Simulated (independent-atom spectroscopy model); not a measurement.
Calculated thin-foil intensities (RBEB ionisation, xraylib yields and rates) for an ideal detector. Only a fixed set of main lines is modelled (Kα, Kβ; from Sc Lℓ, Lη, Lα, Lβ1-4,6,15, Lγ1-3; from Gd Mα and Mβ, which are rough), and Siegbahn partners within 80 eV are merged at their weighted mean. Lines under 0.5 % are left out. Conditions: 120 keV beam, spectrum up to 20 keV.

Question: Every element of the compound shows at least one peak. Which elements are present, and in what ratio?

| energy (keV) | relative intensity |
| --- | --- |
| 0.277 | 12.4 |
| 0.743 | 6.4 |
| 0.760 | 1.6 |
| 0.851 | 85.8 |
| 0.868 | 23.6 |
| 0.940 | 4.6 |
| 2.016 | 3.8 |
| 2.120 | 1.1 |
| 2.293 | 100.0 |
| 2.395 | 35.9 |
| 2.458 | 0.65 |
| 2.467 | 7.9 |
| 2.518 | 3.4 |
| 2.623 | 1.2 |
| 2.831 | 1.2 |
| 7.472 | 83.8 |
| 8.265 | 11.4 |
| 17.374 | 12.7 |
| 17.479 | 24.3 |
| 19.601 | 6.2 |
| 19.965 | 0.94 |

In this model the signal per atom, relative to the largest, is 0.373 for the peak at 0.277, 0.858 for the peak at 0.851, 1.00 for the peak at 2.293.

Answer: Ni₃Mo₃C. Assignments: 0.277 C Kα1,2, 0.743 Ni Lℓ, 0.760 Ni Lη, 0.851 Ni Lα1,2, 0.868 Ni Lβ1, 0.940 Ni Lβ3,4, 2.016 Mo Lℓ, 2.120 Mo Lη, 2.293 Mo Lα1,2, 2.395 Mo Lβ1, 2.458 Mo Lβ6, 2.467 Mo Lβ3,4, 2.518 Mo Lβ2,15, 2.623 Mo Lγ1, 2.831 Mo Lγ2,3, 7.472 Ni Kα1,2, 8.265 Ni Kβ1,3, 17.374 Mo Kα2, 17.479 Mo Kα1, 19.601 Mo Kβ1,3, 19.965 Mo Kβ2. Intensity over signal per atom gives C 12.4/0.373 ≈ 33, Ni 85.8/0.858 ≈ 100, Mo 100.0/1.00 ≈ 100, in the ratio 1 : 3 : 3.
